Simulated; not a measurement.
A short materials screen. For a tunnel junction or a leaky gate film, the slowest evanescent state at the electrodes' Fermi level sets the resistance.

The yardstick is MgO. The Fermi level is put at mid-gap. Of the planes computed for each crystal, the one with the slowest decay is listed. Wanted: the thickness for 6 decades of attenuation, and how many decades a 1.5 nm film gains over the reference.

Computed with a plane-wave PAW program. plane, in the cell as filed, gap, decay constant k, slowest state: r²SCAN, complex band structure, on cells taken as filed or relaxed beforehand.

Not checked to be the ambient phase: Mg2NF (I4₁/amd, tI16); LaInO3 (Pnma, oP20). Spin–orbit coupling is left out unless named; no shift is given for LaInO3 (Pnma, oP20).

```
crystal                     plane, in the cell as filed  gap on the mesh (eV)  k at mid-gap (1/Å)  planes computed  slowest state
--------------------------  ---------------------------  --------------------  ------------------  ---------------  -------------
ZnS (zinc blende)                                 (111)                  2.71               0.173                3           at Γ
MgO (rock salt), reference                        (111)                  5.76               0.362                3           at Γ
Mg2NF (I4₁/amd, tI16)                             (100)                  2.91               0.273                1           at Γ
LaInO3 (Pnma, oP20)                               (100)                  3.48               0.314                1           at Γ
```

Definitions used: decades per nm = 2k × 10 Å/ln 10 = 8.686 k; thickness = 6/(decades per nm); extra decades of a 1.5 nm film = 1.5 × (row − reference).

**Question.** Work out decades per nm, thickness and decades beyond the reference for Mg2NF (I4₁/amd, tI16).

**Answer.** 
- decades per nm: 8.686 × 0.273 = 2.371
- thickness: 6/2.371 = 2.53 nm
- decades beyond the reference: 1.5 × (2.371 − 3.144) = −1.2

**Question.** Put the candidates in order of decades per nm, highest first.

**Answer.** The same steps for every row:

```
crystal                     decades per nm  thickness (nm)  decades beyond the reference
--------------------------  --------------  --------------  ----------------------------
ZnS (zinc blende)                    1.503            3.99                          −2.5
MgO (rock salt), reference           3.144            1.91                           0.0
Mg2NF (I4₁/amd, tI16)                2.371            2.53                          −1.2
LaInO3 (Pnma, oP20)                  2.727            2.20                          −0.6
```

Ranking by decades per nm, highest first: MgO (3.144 ± 0.19), LaInO3 (Pnma, oP20) (2.727 ± 0.16), Mg2NF (I4₁/amd, tI16) (2.371 ± 0.14), ZnS (1.503 ± 0.090). The ± follows from allowances picked for this note (decay constant k 6 %), carried to first order and added in quadrature; ≈ joins neighbours closer than their two ± added in quadrature. 0 of the 3 others clearly beat the reference on this figure.

The gaps are the functional's own, as a rule smaller than measured ones, and k shrinks with them; planes not computed could decay more slowly; interface matching and symmetry filtering by the electrodes are not included. Where several phases of a formula are at hand, those over 0.1 eV/atom above the lowest were not drawn (by r²SCAN where it compared them, else by the largest value; a layered or molecular lowest phase counts only with a dispersion term); other phases could lie lower still. Crystals of Pb, Bi, Tl or Hg, those whose gap spin–orbit coupling moves by over 0.3 eV, and those of Te, I or Sb with no such test at hand were not drawn. Rows were sampled with a lean to familiar crystals, related or not, whatever their agreement with measurement; tables with many equal figures were not kept. Limits of the draw: gap over 1 eV, no layered crystals, primitive or conventional cells alone; no unfamiliar magnets, and cubic perovskites only if shown or known to be stable. As a rule kept out of such tables: 4f compounds, open-shell compounds run without a Hubbard term, cells found unstable in the tests at hand, cells close to a higher symmetry, and runs set to a pressure or over 12 % in volume from the crystal's fullest run.
